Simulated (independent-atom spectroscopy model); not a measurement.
X-ray reflectivity of ZnO / SiO₂

Model calculation of the specular X-ray reflectivity by Parratt recursion with Névot-Croce roughness and Henke factors; no beam divergence or background; θ is the grazing angle of incidence, not 2θ. Photon energy 8047.8 eV; layers from the top.

```csv
layer,density (g/cm³),thickness (nm),roughness of its top (nm)
ZnO,5.29,6.67,0.79
SiO₂,2.2,substrate,0.25
```

(θ (°), log₁₀ R): (0.100, -0.01), (0.150, -0.01), (0.200, -0.02), (0.250, -0.26), (0.300, -0.48), (0.350, -0.70), (0.400, -0.94), (0.450, -1.21), (0.500, -1.50), (0.550, -1.84), (0.600, -2.24), (0.650, -2.76), (0.700, -3.49), (0.750, -3.94), (0.800, -3.46), (0.850, -3.20), (0.900, -3.10), (0.950, -3.08), (1.000, -3.13), (1.050, -3.23), (1.100, -3.39), (1.150, -3.59), (1.200, -3.87), (1.250, -4.24), (1.300, -4.75), (1.350, -5.30), (1.400, -5.06), (1.450, -4.72), (1.500, -4.53), (1.550, -4.45), (1.600, -4.43), (1.650, -4.46), (1.700, -4.54), (1.750, -4.65), (1.800, -4.80), (1.850, -4.97), (1.900, -5.13), (1.950, -5.27), (2.000, -5.35), (2.050, -5.37)

The reflectivity stays below one half from 0.3° on. Away from its ends the grid shows 2 minima deeper than 0.02 in log₁₀ R, and log₁₀ R is -5.4 at 2.05°.
